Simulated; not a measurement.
# A decomposition energy, worked out: Be2N

Method: DFT PBE, scalar-relativistic, plane waves, PAW. Settings: cutoff 420 eV, Γ-centred meshes spaced at most about 0.3 Å⁻¹, and about 0.25 Å⁻¹ or finer for metals (2π included), Gaussian smearing. No spin polarisation.

The zero of energy is the elements' standard structures at the same level (N₂ as a molecule); no fitted shifts are applied.

These are static total energies at zero pressure.

A trial structure of Be2N (reached from: 4-connected net, bridging atoms on its edges; relaxed: space group P6_3/mmc (No. 194), a = 5.103 Å, c = 15.020 Å) has a formation energy of -0.317 eV/atom. At its composition the lowest mixture among the elements and 1 reference phase computed alike (others may be missing) consists of these:

| phase | source | ΔE_f (eV/atom) |
| --- | --- | --- |
| Be (solid) | element | 0.000 |
| Be3N2 (Ia-3) | Materials Project | -1.053 |

Q: Write the balanced decomposition and find its energy per atom, per formula unit and per mole of formula units.

A: Balancing Be and N gives 2 Be2N → Be + Be3N2. The left side holds 6 atoms, and the products take 1/6 (Be) and 5/6 (Be3N2) of them. The mixture therefore lies at 1/6 × (0.000) + 5/6 × (-1.053) = -0.878 eV/atom. The reaction energy is -0.878 − (-0.317) = -0.561 eV/atom. Times 3 atoms that is -1.683 eV per Be2N, and times 96.485 it is -162 kJ per mole of Be2N. Decomposition is downhill, so the trial structure is unstable against this mixture.
